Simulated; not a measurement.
**What DFT gives for Zn2As4C3**

```
C Zn As
1.0
     0.00000    3.73531    0.00000
     7.02510   -1.86766    0.00000
     2.35900    0.00000   -5.51806
C Zn As
3 2 4
Direct
  0.14370 0.28740 0.41856
  0.85630 0.71260 0.58144
  0.00000 0.00000 0.00000
  0.32838 0.65676 0.96341
  0.67162 0.34324 0.03659
  0.20638 0.41276 0.83267
  0.79362 0.58724 0.16733
  0.48895 0.97790 0.67972
  0.51105 0.02210 0.32028
```

Single point with r2SCAN, no spin polarisation. Cutoff 500 eV, PAW datasets, 6×6×4 Γ-centred k mesh, fermi-dirac filling (width 0.1 eV).

Where is the largest force?

The largest is on As6 (and as large on other atoms): 7.60 eV/Å, components (-4.73, 0.00, 5.95). It makes 148° with the line to a nearest neighbour, Zn4 at 2.15 Å, pointing away from it.

Is the cell too large or too small?

The pressure is 15.8 GPa (compression positive), so with the atoms held at these fractions the cell would first expand; the forces are large, so a full relaxation may end otherwise. The principal stresses 11.7, 12.2, 23.5 GPa differ, so its shape would change too.

Is it stable against the elements?

2.53 eV an atom against the elements' usual phases (free molecules for gases, crystals otherwise, with no correction for O₂ or N₂), so at this geometry it isn't bound against them. Relaxing would lower it.

Is there a gap?

It is a metal, with about 4.5 states/eV a cell as the mean within 0.25 eV of the Fermi level, mostly C p (64 %) and As p (25 %).

Describe some of the short contacts.

As–As at 2.05 Å: least valence density 1.01 e/Å³ and ELF 0.74 there. Zn–As at 2.15 Å: least valence density 0.67 e/Å³ and ELF 0.43 there. C–As at 2.67 Å: least valence density 0.25 e/Å³ and ELF 0.38 there. These are pseudo-fields; inside the PAW spheres they differ from the all-electron ones.

Origin: a known structure type with other elements, at an estimated volume, so it need not be a known compound. Caveats: atoms or cell far from equilibrium.

Cost: the run behind this (9 atoms in its input) took 3 min of wall time on one thread (processor not recorded). The program was a development build.
